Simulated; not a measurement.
ZrO₂:
```cif
data_O4Zr2
_chemical_formula_sum 'Zr2 O4'
_space_group_name_H-M_alt 'P 1'
_space_group_IT_number 1
_cell_length_a 3.55752
_cell_length_b 3.55752
_cell_length_c 5.11321
_cell_angle_alpha 90.000
_cell_angle_beta 90.000
_cell_angle_gamma 90.000
loop_
_space_group_symop_operation_xyz
  'x, y, z'
loop_
_atom_site_label
_atom_site_type_symbol
_atom_site_fract_x
_atom_site_fract_y
_atom_site_fract_z
_atom_site_occupancy
Zr1 Zr 0.00000 0.00000 0.00000 1
Zr2 Zr 0.50000 0.50000 0.50000 1
O1 O 0.00000 0.50000 0.29344 1
O2 O 0.00000 0.50000 0.79344 1
O3 O 0.50000 0.00000 0.20656 1
O4 O 0.50000 0.00000 0.70656 1
```

Relaxed with LDA.

Q: Give the optical modes at the zone centre with their infrared and Raman activity from DFPT, plane-wave PAW LDA.

A: Transverse frequencies, without the LO–TO term; a row sums one degenerate level.

```csv
ω (cm⁻¹),degeneracy,IR ((D/Å)²/amu),Raman (Å⁴/amu),activity,symmetry
142,2,0.00,2.6,Raman,Eg
144,2,47.62,0,IR,Eu
269,1,0.00,100,Raman,A1g
321,1,0.00,20,Raman,B1g
334,1,50.12,0,IR,A2u
440,2,86.44,0,IR,Eu
461,2,0.00,40,Raman,Eg
598,1,0.00,24,Raman,B1g
647,2,0.00,98,Raman,Eg
660,1,0.00,0,silent,B2u
```

Q: How high does the top mode go among those that the LO–TO term moves?

A: 729 cm⁻¹ for q along x, 729 cm⁻¹ for q along y, 653 cm⁻¹ for q along z.

Space group P4_2/nmc. This is a known high-temperature phase of the composition, computed here at zero pressure and temperature. The cell was relaxed with LDA under the symmetry of its start; phonons on a q-mesh show no instability. No spin polarisation was allowed.

Potentials: the earlier of the program's two PAW sets. The files were generated under PBE; for other functionals the program regenerates the frozen cores, and for LDA and PBEsol the local potential too.
